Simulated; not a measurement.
Monolayer CoF$_{2}$ (1T MX2-type, P-3m1 in the vacuum cell, 3 atoms) under equal strain ε along x and y, atoms relaxed, r²SCAN+D4 (plane waves, PAW). Strained cells keep size and symmetry, so buckling is not allowed; words on stability below refer to the unstrained layer.

```tsv
ε (%)	tension xx (N/m)	gap on the k-mesh (eV)
-4	?	?
-2	-1.58	1.77
0	0.00	1.86
2	1.50	1.95
4	2.90	2.03
```

Task: Fit the shown tensions and predict the withheld one.

Result: A parabola gives σ = 0.00 + 77.0ε + (-112)ε² N/m, whose slope estimates C11 + C12. At ε = -0.04 that is -3.26 N/m. The run itself gave -3.23 N/m.

Task: Do the same for the gap, with a straight line.

Result: E_g = 1.86 + (4.35)ε eV gives 1.69 eV. The run gave 1.68 eV.

The layer was typed in or built on a layer type; whether it exists free-standing was not checked. The r²SCAN+D4 relaxation kept the symmetry of its start; whether a distortion lowers the energy is not shown. The final state is ferromagnetic, the only order run, not a proven ground state. The cell computed holds one magnetic atom, so no antiferromagnetic order was within reach. Other orbital occupations within this spin state were not tried. No Hubbard U is applied.

Potentials: the later of the program's two PAW sets.
